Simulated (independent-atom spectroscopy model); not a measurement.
## BaPr₂O₄: X-ray fluorescence

Material: BaPr₂O₄, density 6.51 g/cm³ (from a DFT-relaxed cell). Calculated with the Sherman equation for a thick sample under monochromatic light: primary fluorescence only, ideal detector. Only a fixed set of main lines is modelled (Kα, Kβ; from Sc Lℓ, Lη, Lα, Lβ1-4,6,15, Lγ1-3; from Gd Mα and Mβ, which are rough), and Siegbahn partners within 80 eV are merged at their weighted mean. Lines under 1 keV or 0.3 % are left out.

Conditions: 22.163 keV photons, incidence 45°, take-off 45° from the surface.

| energy (keV) | assignment | relative intensity | depth (μm) |
| --- | --- | --- | --- |
| 3.954 | Ba Lℓ | 0.72 | 2.3 |
| 4.331 | Ba Lη | 0.38 | 2.9 |
| 4.453 | Pr Lℓ | 3.0 | 3.1 |
| 4.465 | Ba Lα1,2 | 24.8 | 3.1 |
| 4.827 | Ba Lβ1 | 17.8 | 3.7 |
| 4.897 | Ba Lβ3,4 | 12.6 | 3.9 |
| 4.929 | Pr Lη | 1.6 | 3.9 |
| 5.031 | Pr Lα1,2 | 100.0 | 4.1 |
| 5.157 | Ba Lβ2,15 | 5.5 | 4.4 |
| 5.489 | Pr Lβ1 | 50.1 | 3.4 |
| 5.497 | Pr Lβ4 | 11.9 | 3.4 |
| 5.531 | Ba Lγ1 | 2.7 | 3.5 |
| 5.593 | Pr Lβ3 | 18.8 | 3.6 |
| 5.660 | Pr Lβ6 | 0.69 | 3.1 |
| 5.804 | Ba Lγ2,3 | 2.5 | 3.3 |
| 5.851 | Pr Lβ2,15 | 13.4 | 3.4 |
| 6.327 | Pr Lγ1 | 5.8 | 2.4 |
| 6.610 | Pr Lγ2,3 | 4.5 | 2.2 |

The depth is the 1/e sampling depth of each line in this geometry.

No peak is listed for O: its lines are not excited, lie outside the range or fall under the cut.
